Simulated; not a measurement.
Input file for the program:

Input:
```yaml
crystal:
  lattice:
    - [1.3254989762, -4.6400929666, 0.0]
    - [1.3254989762, 4.6400929666, 0.0]
    - [0.0, 0.0, 3.965758017]
  atoms:
    - { symbol: Al, position: [0.6542793172, 0.3457206828, 0.25] }
    - { symbol: Ni, position: [0.9210341358, 0.0789658642, 0.25] }
    - { symbol: Al, position: [0.3457206828, 0.6542793172, 0.75] }
    - { symbol: Ni, position: [0.0789658642, 0.9210341358, 0.75] }
kpoints:
  mp_grid: { grid: [16, 16, 10] }
basis: { xc_grid: 2 }
hamiltonian:
  xc: pbesol
  pseudopotentials: { kind: paw }
scf:
  occupations: { method: gaussian, width: 0.1 }
relax:
  f_tol: 0.002
  max_steps: 60
  cell: { stress_tol: 0.015 }
output: { eigenvalues: true }
```

Output (shortened):

```
Pseudopotential: Al, paw, valence charge 3
Pseudopotential: Ni, paw, valence charge 18
Functional definition: PBEsol
Crystal: 4 atoms, lattice volume = 48.782 Å³
Basis set: ecut = 420 eV, 951 PW (Γ), exchange–correlation on 72×72×54 points (8 copies of the dense FFT grid, shifted against one another)
Bands: 26, of which v1, the nominal top of the filled ones, is band 21 counted from 1 (20 counted from 0)
Symmetry: 8 space group operations
Space group: Cmcm (ITA 63), of the structure as read, at distance tolerance 3.7e-5 Å
k-points: 438 of 2560
SCF iter   1: F=—  HF=-12661.062413 eV  |F-HF|=—  |Δ(HF+E_count)|=         —  Δρ=1.97e-2  dr2=1.02e-1  ethr=1.77e-3  ⟨swp⟩=5.4  Hψ=49741  notcnv=0
preconditioner: auto → Kerker (q_TF=auto, 2.661 Å⁻¹)
SCF iter   2: F=—  HF=-12661.049046 eV  |F-HF|=—  |Δ(HF+E_count)|=   1.34e-2  Δρ=4.27e-3  dr2=4.90e-3  ethr=2.42e-4  ⟨swp⟩=2.3  Hψ=19175  notcnv=0  defer=201
SCF iter   3: F=—  HF=-12661.048387 eV  |F-HF|=—  |Δ(HF+E_count)|=   6.59e-4  Δρ=1.12e-3  dr2=4.23e-4  ethr=1.17e-5  ⟨swp⟩=1.3  Hψ=11548  notcnv=0  defer=201
SCF iter   4: F=—  HF=-12661.048299 eV  |F-HF|=—  |Δ(HF+E_count)|=   8.79e-5  Δρ=2.62e-4  dr2=3.38e-5  ethr=1.01e-6  ⟨swp⟩=2.2  Hψ=17512  notcnv=0  defer=201
SCF iter   5: F=—  HF=-12661.048286 eV  |F-HF|=—  |Δ(HF+E_count)|=   1.32e-5  Δρ=5.53e-5  dr2=2.72e-6  ethr=8.06e-8  ⟨swp⟩=2.1  Hψ=15982  notcnv=0  defer=201
SCF iter   6: F=—  HF=-12661.048285 eV  |F-HF|=—  |Δ(HF+E_count)|=   7.51e-7  Δρ=1.41e-5  dr2=9.89e-8  ethr=2.38e-10  ⟨swp⟩=5.6  Hψ=55045  notcnv=0
SCF iter   7: F=-12661.048285 eV  HF=-12661.048285 eV  |F-HF|=3.99e-9  |Δ(HF+E_count)|=   3.16e-8  Δρ=4.37e-6  dr2=6.40e-9  ethr=2.36e-10  ⟨swp⟩=4.1  Hψ=39336  notcnv=0
SCF 1 converged in 7 iterations: F = -12661.048285 eV  dr2 = 6.40e-9
relax step   1: F+E_penalty+E_count = -12661.04828517 eV  Δ(F+E_penalty+E_count) = +0.000e0 eV  max|allowed force component| = 1.071e-2 eV/Å  Δτ_max = 0.0000 Å  P = -0.002 GPa  Ω = 48.782 Å³  (7 SCF iters, dr2 threshold 1.00e-7 eV, accepted)
Crystal: 4 atoms, lattice volume = 48.775 Å³
iter 1 solved again at ethr=8.92e-9 eV; its pass at ethr=3.10e-3 eV (dr2=3.75e-6 eV) is discarded
SCF iter   1: F=—  HF=-12661.048322 eV  |F-HF|=—  |Δ(HF+E_count)|=         —  Δρ=1.02e-4  dr2=3.58e-6  ethr=8.92e-9  ⟨swp⟩=2.0  Hψ=53597  notcnv=0
preconditioner: auto → Kerker (q_TF=auto, 2.661 Å⁻¹)
SCF iter   2: F=—  HF=-12661.048310 eV  |F-HF|=—  |Δ(HF+E_count)|=   1.23e-5  Δρ=4.05e-5  dr2=7.43e-7  ethr=8.52e-9  ⟨swp⟩=1.0  Hψ=11388  notcnv=0
SCF iter   3: F=—  HF=-12661.048309 eV  |F-HF|=—  |Δ(HF+E_count)|=   1.15e-7  Δρ=1.58e-5  dr2=1.41e-7  ethr=1.77e-9  ⟨swp⟩=1.2  Hψ=12307  notcnv=0
iter 4 did not close the SCF: its close was put off for the readings that it lacked (scf_convergence_deferred on its scf_iter line)
SCF iter   4: F=-12661.048309 eV  HF=-12661.048309 eV  |F-HF|=3.33e-9  |Δ(HF+E_count)|=   1.83e-8  Δρ=4.39e-6  dr2=6.54e-9  ethr=3.35e-10  ⟨swp⟩=2.2  Hψ=15917  notcnv=0
iter 5 did not close the SCF: its close was put off for the readings that it lacked (scf_convergence_deferred on its scf_iter line)
SCF iter   5: F=-12661.048309 eV  HF=-12661.048309 eV  |F-HF|=1.00e-10  |Δ(HF+E_count)|=   1.60e-9  Δρ=7.87e-7  dr2=1.91e-10  ethr=1.56e-11  ⟨swp⟩=2.6  Hψ=20249  notcnv=0
SCF iter   6: F=-12661.048309 eV  HF=-12661.048309 eV  |F-HF|=2.73e-11  |Δ(HF+E_count)|=  3.27e-11  Δρ=3.22e-7  dr2=5.27e-11  ethr=1.00e-12  ⟨swp⟩=2.0  Hψ=34004  notcnv=0
SCF 2 converged in 6 iterations: F = -12661.048309 eV  dr2 = 5.27e-11
relax step   2: F+E_penalty+E_count = -12661.04830941 eV  Δ(F+E_penalty+E_count) = -2.423e-5 eV  max|allowed force component| = 6.426e-3 eV/Å  Δτ_max = 0.0009 Å  P = +0.008 GPa  Ω = 48.775 Å³  energy of the carried Pulay correction = +2.489e-6 eV  (6 SCF …
Crystal: 4 atoms, lattice volume = 48.773 Å³
iter 1 solved again at ethr=1.26e-8 eV; its pass at ethr=3.10e-3 eV (dr2=5.29e-6 eV) is discarded
SCF iter   1: F=—  HF=-12661.048333 eV  |F-HF|=—  |Δ(HF+E_count)|=         —  Δρ=1.19e-4  dr2=5.49e-6  ethr=1.26e-8  ⟨swp⟩=2.2  Hψ=51147  notcnv=0
preconditioner: auto → Kerker (q_TF=auto, 2.661 Å⁻¹)
SCF iter   2: F=—  HF=-12661.048320 eV  |F-HF|=—  |Δ(HF+E_count)|=   1.39e-5  Δρ=5.23e-5  dr2=1.54e-6  ethr=1.26e-8  ⟨swp⟩=1.0  Hψ=11388  notcnv=0
SCF iter   3: F=—  HF=-12661.048320 eV  |F-HF|=—  |Δ(HF+E_count)|=   2.47e-7  Δρ=1.78e-5  dr2=2.20e-7  ethr=3.66e-9  ⟨swp⟩=1.9  Hψ=16540  notcnv=0
SCF iter   4: F=—  HF=-12661.048320 eV  |F-HF|=—  |Δ(HF+E_count)|=   3.21e-8  Δρ=5.15e-6  dr2=9.60e-9  ethr=5.23e-10  ⟨swp⟩=1.9  Hψ=15270  notcnv=0
iter 5 did not close the SCF: its close was put off for the readings that it lacked (scf_convergence_deferred on its scf_iter line)
SCF iter   5: F=-12661.048320 eV  HF=-12661.048320 eV  |F-HF|=2.64e-10  |Δ(HF+E_count)|=   2.20e-9  Δρ=1.06e-6  dr2=4.47e-10  ethr=2.29e-11  ⟨swp⟩=2.4  Hψ=18185  notcnv=0
SCF iter   6: F=-12661.048320 eV  HF=-12661.048320 eV  |F-HF|=5.28e-11  |Δ(HF+E_count)|=  1.26e-10  Δρ=4.07e-7  dr2=9.08e-11  ethr=1.06e-12  ⟨swp⟩=2.4  Hψ=36980  notcnv=0
SCF 3 converged in 6 iterations: F = -12661.048320 eV  dr2 = 9.08e-11
relax step   3: F+E_penalty+E_count = -12661.04831981 eV  Δ(F+E_penalty+E_count) = -1.040e-5 eV  max|allowed force component| = 4.488e-4 eV/Å  Δτ_max = 0.0012 Å  P = -0.001 GPa  Ω = 48.773 Å³  energy of the carried Pulay correction = +3.122e-6 eV  (6 SCF …
Crystal: 4 atoms, lattice volume = 48.773 Å³
iter 1 solved again at ethr=2.48e-7 eV; its pass at ethr=3.10e-3 eV (dr2=1.04e-4 eV) is discarded
SCF iter   1: F=—  HF=-12661.048330 eV  |F-HF|=—  |Δ(HF+E_count)|=         —  Δρ=9.28e-7  dr2=1.96e-10  ethr=2.48e-7  ⟨swp⟩=3.0  Hψ=75825  notcnv=0
preconditioner: auto → Kerker (q_TF=auto, 2.661 Å⁻¹)
SCF iter   2: F=—  HF=-12661.048317 eV  |F-HF|=—  |Δ(HF+E_count)|=   1.32e-5  Δρ=6.30e-7  dr2=1.65e-10  ethr=1.00e-12  ⟨swp⟩=3.6  Hψ=30432  notcnv=0
SCF iter   3: F=—  HF=-12661.048317 eV  |F-HF|=—  |Δ(HF+E_count)|=  3.64e-12  Δρ=3.86e-7  dr2=7.12e-11  ethr=1.00e-12  ⟨swp⟩=1.0  Hψ=11388  notcnv=0
iter 4 did not close the SCF: its close was put off for the readings that it lacked (scf_convergence_deferred on its scf_iter line)
SCF iter   4: F=-12661.048317 eV  HF=-12661.048317 eV  |F-HF|=1.82e-12  |Δ(HF+E_count)|=  5.46e-12  Δρ=6.31e-8  dr2=2.46e-12  ethr=1.00e-12  ⟨swp⟩=1.0  Hψ=11388  notcnv=0
iter 5 did not close the SCF: its close was put off for the readings that it lacked (scf_convergence_deferred on its scf_iter line)
SCF iter   5: F=-12661.048317 eV  HF=-12661.048317 eV  |F-HF|=3.64e-12  |Δ(HF+E_count)|=    0.00e0  Δρ=3.58e-8  dr2=4.02e-13  ethr=1.00e-12  ⟨swp⟩=1.0  Hψ=11388  notcnv=0
iter 6 did not close the SCF: its close was put off for the readings that it lacked (scf_convergence_deferred on its scf_iter line)
SCF iter   6: F=-12661.048317 eV  HF=-12661.048317 eV  |F-HF|=3.64e-12  |Δ(HF+E_count)|=  1.82e-12  Δρ=7.25e-9  dr2=1.83e-14  ethr=1.00e-12  ⟨swp⟩=1.0  Hψ=11388  notcnv=0
iter 7 did not close the SCF: its close was put off for the readings that it lacked (scf_convergence_deferred on its scf_iter line)
SCF iter   7: F=-12661.048317 eV  HF=-12661.048317 eV  |F-HF|=1.82e-12  |Δ(HF+E_count)|=  1.82e-12  Δρ=5.39e-9  dr2=9.66e-15  ethr=1.00e-12  ⟨swp⟩=1.0  Hψ=11388  notcnv=0
SCF iter   8: F=-12661.048317 eV  HF=-12661.048317 eV  |F-HF|=0.00e0  |Δ(HF+E_count)|=  1.82e-12  Δρ=3.23e-9  dr2=3.62e-15  ethr=1.00e-12  ⟨swp⟩=2.5  Hψ=33869  notcnv=0
SCF 4 converged in 8 iterations: F = -12661.048317 eV  dr2 = 3.62e-15
relax step   4: F+E_penalty+E_count = -12661.04831695 eV  Δ(F+E_penalty+E_count) = +2.858e-6 eV  max|allowed force component| = 4.513e-4 eV/Å  Δτ_max = 0.0000 Å  P = -0.001 GPa  Ω = 48.773 Å³  stress off target by 8.04e-3 GPa  SCF on the basis re-selected at …
basis re-selected at this cell: Δ(F+E_penalty+E_count) = +2.858e-6 eV, ΔP =  0.000 GPa vs the last step
the relaxation is at rest under the 8 symmetry operations that the run kept from its start: a minimum is not shown …
SCF converged after 8 iterations
Stability not checked: this state was not tested for a lower state beside it, because too few of the mixer's solves of this state at the end of the SCF gave a …
Free energy (F): -12661.048317 eV
Harris-Foulkes:  -12661.048317 eV  (|F-HF|=0.00e0)
Internal energy: -12661.038912 eV  (E = F + TS)
E sigma→0 (E₀):  -12661.043615 eV
Entropy (-TS):   -0.009405 eV (-2.351 meV/atom)
Fermi energy:    13.428761 eV
--- Per-component energies (eV) ---
  E_band       = -687.650098
  E_kinetic    = 622.085489
  E_local      = -9431.007183  (includes V_loc(G=0)·N_el)
  E_nonlocal   = 1294.971113
  E_hartree    = 4084.483582
  E_xc         = -251.219801
  E_vxc        = -281.511867  (∫ρ·V_xc dr)
  E_paw        = -4103.065118  (= ΣΔE_a)
  E_vpaw       = -1061.155864  (= ΣTr[D̂ρ^β])
  E_aug_tail   = 0.001054  (compensation charges beyond the density's cutoff)
  E_ewald      = -4877.720905
  E_core_change = 0.432856  (= ΣΔE_core)
  E_smearing   = -0.009405  (= −TS)
  E_closure    =  0.000000  (closes the sum)
  Σ components = -12661.048317   (vs F -12661.048317, Δ=0.00e0)
  [band-id]    e_kinetic+e_local+e_nonlocal+2·e_hartree+e_vxc+e_vpaw+e_augmentation_tail = -687.650092   (vs E_band -687.650098, Δ=5.41e-6)
--- Forces (eV/Å), atoms counted from 1 ---
  atom   1  Al     0.00000000    -0.00023731     0.00000000
  atom   2  Ni     0.00000000    -0.00045126     0.00000000
  atom   3  Al     0.00000000     0.00023731     0.00000000
  atom   4  Ni     0.00000000     0.00045126     0.00000000
  max |Σ_I F_I| component: 0.00e0 eV/Å
--- Stress (GPa, compression-positive) ---
        0.007414       0.000000       0.000000
        0.000000      -0.002969       0.000000
        0.000000       0.000000      -0.008041
  P = ⅓ Tr σ = -0.0012 GPa (-0.012 kbar)
--- Band table (eV; the first three rows and the last of 438) ---
  k-point 0: bands = ["-89.4920", "-89.4787", "-50.0915", "-50.0649", "-50.0259", "-50.0096", "-49.9980", "-49.9864", "2.4877", "7.6754", "8.8718", "10.2236", "10.2435", "10.4313", "11.2648", "11.6892", "11.7455", "11.9940", "12.1381", "12.3371", "12.3762", …
  k-point 1: bands = ["-89.4916", "-89.4790", "-50.0913", "-50.0661", "-50.0250", "-50.0095", "-49.9978", "-49.9867", "2.5849", "7.6479", "8.9196", "9.8481", "10.2930", "10.4466", "11.1584", "11.6688", "11.7295", "11.9644", "12.1624", "12.3523", "12.4644", …
  k-point 2: bands = ["-89.4907", "-89.4800", "-50.0907", "-50.0694", "-50.0226", "-50.0094", "-49.9969", "-49.9875", "2.8749", "7.4089", "9.0517", "9.2683", "10.3329", "10.4888", "11.0554", "11.6123", "11.6968", "11.8946", "12.2199", "12.3715", "12.3815", …
  k-point 437: bands = ["-89.4853", "-89.4853", "-50.0835", "-50.0835", "-50.0128", "-50.0128", "-49.9922", "-49.9922", "6.0597", "6.0597", "6.8806", "6.8806", "10.6621", "10.6621", "10.8601", "10.8601", "11.7355", "11.7355", "12.3039", "12.3039", "12.3371", …
--- Relaxed structure (3 steps of the walk, 3 accepted, 1 SCFs on fresh bases) ---
  F+E_penalty+E_count = -12661.04831695 eV   max|allowed force component| = 4.513e-4 eV/Å   (the final SCF, on the basis selected at the relaxed cell)
  cell:  # Å, volume = 48.7730 Å³
    - [1.32498198890091, -4.640569352494519, 0.0]
    - [1.32498198890091, 4.640569352494519, 0.0]
    - [0.0, 0.0, 3.966142398739819]
  atoms:
    - { symbol: Al, position: [0.6544957244582202, 0.34550427554177976, 0.25] }
    - { symbol: Ni, position: [0.9211495826951197, 0.07885041730488035, 0.25] }
    - { symbol: Al, position: [0.34550427554177976, 0.6544957244582202, 0.75] }
    - { symbol: Ni, position: [0.07885041730488035, 0.9211495826951197, 0.75] }
```

Cost: roughly 2.6 core-minutes on shared cores.

The start of the workflow was typed in or built on a structure type; neither database checked (COD, Materials Project) lists it. It is not the phase usual at ambient conditions (space group No. 221). The PBEsol relaxation kept the symmetry of its start; whether a distortion lowers the energy is not shown. The run is not spin-polarised.

Potentials: the later of the program's two PAW sets.

The program is a plane-wave DFT code.
